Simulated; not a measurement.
Data:

Eu:
```yaml
crystal:
  lattice:
    - [3.79408, 0.00000, 0.00000]
    - [-1.89704, 3.28577, 0.00000]
    - [0.00000, 0.00000, 6.09317]
  atoms:
    - { symbol: Eu, position: [0.66667, 0.33333, 0.25000] }
    - { symbol: Eu, position: [0.33333, 0.66667, 0.75000] }
```
The run is spin-polarised.

This is the PBEsol-relaxed structure.

Q: All from PBEsol in a plane-wave PAW code, unless another level is named. Estimate the magnetic order.

A: ferromagnetic.

Space group P6_3/mmc. The workflow started from a Materials Project entry (that database holds measured and hypothetical structures alike); the Crystallography Open Database copy checked does not list it. It is not the phase usual at ambient conditions (space group No. 229). The PBEsol relaxation kept the symmetry of its start; whether a distortion lowers the energy is not shown. The final state is ferromagnetic, chosen from 5 collinear starts compared on coarse meshes (ties went to the first, and starts can fall back to one state), not a proven ground state. The 4f shell is in the valence, and the state reached may lie above the lowest one. No Hubbard U is applied. Scalar-relativistic: spin–orbit coupling is off unless named, which matters more the heavier the elements.

Potentials: the earlier of the program's two PAW sets. The files were generated under PBE; for other functionals the program regenerates the frozen cores, and for LDA and PBEsol the local potential too.
